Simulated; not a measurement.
According to PBEsol in a plane-wave PAW code, Se in the diamond structure (Fd-3m) relaxes to a = 6.221 Å. Se has 4 nearest neighbours from 2.69 Å (tetrahedral).

Electronic character: metallic (no gap). Gap from PBEsol with spin–orbit coupling: none (metallic).

The bulk modulus is 437 kbar.

The start of the workflow was typed in or built on a structure type; neither database checked (COD, Materials Project) lists it. It is not the phase usual at ambient conditions (space group No. 152). The cell was relaxed with PBEsol under the symmetry of its start. At this level the phase is dynamically unstable (imaginary phonons). The volume moved by 22 % from the start of the relaxation. Scalar-relativistic: spin–orbit coupling is off unless named, which matters more the heavier the elements.

Potentials: the earlier of the program's two PAW sets. The files were generated under PBE; for other functionals the program regenerates the frozen cores, and for LDA and PBEsol the local potential too.
